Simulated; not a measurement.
Each is relaxed and computed with DFT-LDA with PAW potentials. Which is the only metal?
(A) MoSe2, R3m (Mo on 3a, Se on 3a, Se on 3a)
(B) TiH8N2F6, P-3m1 (Pearson symbol hP17)
(C) MoSeS, P-3m1 (Mo on 2c, Se on 2d, S on 2d)
(D) Mo2C, P-3m1 (Mo on 2d, C on 1b)

D, Mo2C, P-3m1 (Mo on 2d, C on 1b). Mo2C: metal; MoSeS: gap 0.52 eV (indirect); MoSe2: gap 0.73 eV (indirect); TiH8N2F6: gap 5.09 eV (direct). Not the usual ambient phase: MoSe2, R3m (Mo on 3a, Se on 3a, Se on 3a). Standing as an ambient phase not checked: Mo2C, P-3m1 (Mo on 2d, C on 1b); MoSeS, P-3m1 (Mo on 2c, Se on 2d, S on 2d); TiH8N2F6, P-3m1 (Pearson symbol hP17). Weakly bound layers, chains or molecules computed without a dispersion correction, so cells and soft constants are ill determined: MoSeS, P-3m1 (Mo on 2c, Se on 2d, S on 2d); MoSe2, R3m (Mo on 3a, Se on 3a, Se on 3a). Unstable at this level: TiH8N2F6, P-3m1 (Pearson symbol hP17). All cells were relaxed under the symmetry of their starts (and spin orders); stability against distortions was not tested throughout. Rows with no word on spin ran without spin polarisation. Scalar-relativistic: spin–orbit coupling is off unless named, which matters more the heavier the elements.

Potentials: the later of the program's two PAW sets.
